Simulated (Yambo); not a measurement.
Yambo run on a free-standing MoSe2 monolayer (symmetry P-6m2, slab cell 16.3 Å high). The wavefunctions are PBE (stringent potentials; pw.x of Quantum ESPRESSO, ONCV potentials, no spin-orbit coupling) ones on a 6×6×1 mesh (31 occupied bands); a = 3.2684 Å, b = 3.2684 Å, c = 16.3000 Å, α = 90.00°, β = 90.00°, γ = 120.00°.

Yambo input:

```
rim_cut
gw0
dyson
el_el_corr
HF_and_locXC
ppa
em1d
rim_w
RandQpts= 1000000
RandGvec= 2 Ry
CUTGeo= "slab z"
EXXRLvcs= 104 Ry
VXCRLvcs= 416 Ry
Chimod= "HARTREE"
% BndsRnXp
 20 | 160 |
%
NGsBlkXp= 8 Ry
% LongDrXp
 1.0 | 1.0 | 0.0 |
%
RandGvecW= 1000 mRy
PPAPntXp= 27.2114 eV
% GbndRnge
 1 | 160 |
%
GTermKind= "none"
DysSolver= "n"
ExtendOut
% QPkrange
 7 | 7 | 31 | 32 |
%
```

k points by index: 7 = K.

Resulting energies as the program prints them:

```
#    K-point    Band    Eo [eV]    E [eV]    E-Eo [eV]    Vxc [eV]    Vnlxc [eV]    Sc|Eo [eV]    Sc|E [eV]    dSc/dw|Eo [eV]    Re(Z)    Im(Z)
#
    7    31    0.000000    0.180538    0.180538    -16.40014    -16.80950    0.654913    0.589895    -9.808534    0.735033    -0.003257
    7    32    1.579539    2.536411    0.956872    -17.62775    -13.42451    -2.890828    -3.246365    -10.10727    0.729148    -0.003367
```
(The two width columns are left out.) Convergence of these settings isn't established.

Geometry relaxed with PBEsol.
